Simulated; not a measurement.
NiPt:
```
NiPt
1.0
    1.35128     0.78016     4.23303
   -1.35128     0.78016     4.23303
    0.00000    -1.56033     4.23303
Ni Pt
1 1
Direct
  0.00000   0.00000   0.00000
  0.50000   0.50000   0.50000
```
The run is spin-polarised; directions of the spins, atom by atom: ↓ ↓ (Ni −0.98 μB, Pt −0.27 μB).

Relaxed with r²SCAN.

**Question.** Map the electron localisation function on the plane through (0.000, 0.000, 0.000) spanned by u = [1, 0, 0] and v = [0, 1, -1] in lattice vectors, from r²SCAN in a plane-wave PAW code.

**Answer.** x is the fraction of u, y of v (the angle between them is 90°; rows are the nearest grid lines); atoms in the plane: Ni at (0.00, 0.00), Pt at (0.50, 0.50).
```
y \ x   0.000  0.0870  0.174  0.261  0.348  0.435  0.565  0.652  0.739  0.826  0.913   1.00
------  -----  ------  -----  -----  -----  -----  -----  -----  -----  -----  -----  -----
1.00    0.724   0.469  0.222  0.186  0.274  0.296  0.296  0.274  0.186  0.222  0.469  0.724
0.938   0.658   0.421  0.202  0.195  0.270  0.276  0.276  0.270  0.195  0.202  0.421  0.658
0.875   0.511   0.319  0.160  0.225  0.267  0.283  0.283  0.267  0.225  0.160  0.319  0.511
0.750   0.279   0.169  0.146  0.306  0.361  0.520  0.520  0.361  0.306  0.146  0.169  0.279
0.688   0.201   0.140  0.203  0.317  0.446  0.626  0.626  0.446  0.317  0.203  0.140  0.201
0.625   0.160   0.154  0.275  0.314  0.511  0.671  0.671  0.511  0.314  0.275  0.154  0.160
0.562   0.180   0.215  0.315  0.309  0.543  0.675  0.675  0.543  0.309  0.315  0.215  0.180
0.438   0.180   0.215  0.315  0.309  0.543  0.675  0.675  0.543  0.309  0.315  0.215  0.180
0.375   0.160   0.154  0.275  0.314  0.511  0.671  0.671  0.511  0.314  0.275  0.154  0.160
0.312   0.201   0.140  0.203  0.317  0.446  0.626  0.626  0.446  0.317  0.203  0.140  0.201
0.250   0.279   0.169  0.146  0.306  0.361  0.520  0.520  0.361  0.306  0.146  0.169  0.279
0.125   0.511   0.319  0.160  0.225  0.267  0.283  0.283  0.267  0.225  0.160  0.319  0.511
0.0625  0.658   0.421  0.202  0.195  0.270  0.276  0.276  0.270  0.195  0.202  0.421  0.658
0.000   0.724   0.469  0.222  0.186  0.274  0.296  0.296  0.274  0.186  0.222  0.469  0.724
```

The density is the valence pseudo-density with augmentation charge, so density and ELF within about 1 Å of a nucleus are not all-electron values.

Space group R-3m. The first step of the workflow began from a Materials Project structure, measured or hypothetical; the Crystallography Open Database copy checked does not list it. With Ni and Pt taken as one species the cell is close to the higher symmetry Fm-3m (slightly distorted along the threefold axis), so it may be an ordered model of a mixed-site phase. Ni and Pt layers alternate along the threefold axis (L1₁ type), whereas the known ordered phase of NiPt is tetragonal (L1₀). The r²SCAN relaxation kept the symmetry of its start; its stability against distortions is not shown here. Spin order of the final state: ferromagnetic, chosen from 5 collinear starts compared on coarse meshes (ties went to the first, and starts can fall back to one state), not a proven ground state. Other orbital occupations within this spin state were not tried. Scalar-relativistic: spin–orbit coupling is off unless named, which matters more the heavier the elements.

Potentials: the later of the program's two PAW sets.
